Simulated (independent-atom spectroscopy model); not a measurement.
# Data sheet for Sc from an independent-atom model

Density 2.99 g/cm³ (nominal value); formula mass 45.0 g/mol; mass fractions Sc 100.0 %.

**Photoelectron survey.** Peak areas are calculated for a homogeneous solid (computed cross sections, dipole angular factors, TPP-2M paths, tabulated binding energies of the elements, no chemical shifts). The TPP-2M gap parameter is set to 0, which shortens the paths if the solid is an insulator. At this photon energy non-dipole terms are ignored and TPP-2M is extrapolated. Listed are full shells bound by more than 14 eV, with kinetic energy above 150 eV and area above 1 % of the strongest (a doublet is listed only if both partners pass the cuts on binding and kinetic energy, and then whole if its stronger partner passes 1 %); Auger lines and the 2s levels of N, O and F are left out, and shallow levels are bands in real solids.

Conditions: photon energy 2984.3 eV, 54.7° between source and analyser.

```
binding energy (eV)  assignment  relative intensity
               28.3       Sc 3p                14.0
               51.1       Sc 3s                15.4
              398.7    Sc 2p3/2                74.1
              403.6    Sc 2p1/2                38.5
              498.0       Sc 2s               100.0
```

**Electron mean free paths.** Computed with TPP-2M (inelastic) and free-atom Dirac partial waves (elastic, transport); the effective attenuation length for overlayers is L = λ(1 − 0.738 ω) with albedo ω = λ/(λ + λ_tr). The TPP-2M gap parameter is set to 0, which shortens the paths if the solid is an insulator. Both formulas are extrapolated above 2 keV.

TPP-2M valence count per formula unit: 3; free-electron plasmon energy 12.9 eV.

```tsv
energy (eV)	inelastic λ (nm)	elastic (nm)	transport (nm)	albedo	attenuation length (nm)
200	0.816	0.455	1.46	0.359	0.600
300	1.06	0.570	2.26	0.319	0.811
700	1.95	0.929	6.55	0.230	1.62
702	1.96	0.931	6.58	0.229	1.63
1000	2.57	1.15	10.7	0.193	2.20
1510	3.56	1.50	19.5	0.155	3.15
3000	6.21	2.40	55.2	0.101	5.75
5000	9.51	3.51	124	0.071	9.01
```

**Photon attenuation.** Mixture-rule values, computed from tabulated elemental coefficients (Elam et al. 2002): photoabsorption, coherent and incoherent scattering.

| hν (keV) | μ/ρ (cm²/g) | half-value layer (mm) | photo (%) | coherent (%) | incoherent (%) |
| --- | --- | --- | --- | --- | --- |
| 8.86 | 138.7 | 0.0167 | 99.2 | 0.7 | 0.1 |
| 20 | 14.09 | 0.165 | 96.4 | 2.7 | 0.9 |
| 30 | 4.409 | 0.526 | 92.3 | 4.7 | 3.0 |
| 59.54 | 0.7060 | 3.28 | 70.8 | 9.6 | 19.6 |
| 74.9 | 0.4266 | 5.43 | 57.3 | 10.7 | 32.0 |
| 78.3 | 0.3909 | 5.93 | 54.5 | 10.7 | 34.8 |
| 80 | 0.3752 | 6.18 | 53.1 | 10.8 | 36.2 |
| 200 | 0.1311 | 17.7 | 8.7 | 5.6 | 85.7 |
| 300 | 0.1052 | 22.0 | 3.2 | 3.2 | 93.6 |
| 661.7 | 0.07299 | 31.8 | 0.5 | 1.0 | 98.5 |

**X-ray optical constants.** Computed refractive index n = 1 − δ + iβ (Henke tables, independent atoms, no near-edge structure). The attenuation length counts photoabsorption alone, and no critical angle is given where β exceeds 0.3 δ.

| hν (eV) | δ | β | attenuation length (μm) | critical angle (°) |
| --- | --- | --- | --- | --- |
| 91.84 | 2.474e-02 | 8.555e-03 | 0.126 | – |
| 183.3 | 7.144e-03 | 2.656e-03 | 0.203 | – |
| 697 | 1.043e-03 | 5.705e-04 | 0.248 | – |
| 929.7 | 6.483e-04 | 2.226e-04 | 0.477 | – |
| 1740 | 1.887e-04 | 2.431e-05 | 2.33 | 1.11 |
| 4320 | 2.651e-05 | 8.410e-07 | 27.2 | 0.417 |
| 5880 | 1.658e-05 | 2.176e-06 | 7.71 | 0.330 |
| 6403.8 | 1.416e-05 | 1.593e-06 | 9.67 | 0.305 |
| 6930.3 | 1.218e-05 | 1.193e-06 | 11.9 | 0.283 |
| 9610 | 6.403e-06 | 3.507e-07 | 29.3 | 0.205 |
| 17479.3 | 1.922e-06 | 3.458e-08 | 163 | 0.112 |

The total electron density is 0.841 per Å³.

**Electron mean free paths.** Computed with TPP-2M (inelastic) and free-atom Dirac partial waves (elastic, transport); the effective attenuation length for overlayers is L = λ(1 − 0.738 ω) with albedo ω = λ/(λ + λ_tr). The TPP-2M gap parameter is set to 0, which shortens the paths if the solid is an insulator. Both formulas are extrapolated above 2 keV.

TPP-2M valence count per formula unit: 3; free-electron plasmon energy 12.9 eV.

| energy (eV) | inelastic λ (nm) | elastic (nm) | transport (nm) | albedo | attenuation length (nm) |
| --- | --- | --- | --- | --- | --- |
| 100 | 0.559 | 0.324 | 0.803 | 0.411 | 0.390 |
| 500 | 1.52 | 0.763 | 4.21 | 0.265 | 1.22 |
| 1200 | 2.96 | 1.30 | 14.0 | 0.175 | 2.58 |
| 1400 | 3.35 | 1.43 | 17.4 | 0.161 | 2.95 |
| 2420 | 5.21 | 2.07 | 39.7 | 0.116 | 4.76 |
| 5000 | 9.51 | 3.51 | 124 | 0.071 | 9.01 |
| 6140 | 11.3 | 4.13 | 175 | 0.061 | 10.8 |
| 10000 | 17.1 | 6.08 | 393 | 0.042 | 16.6 |
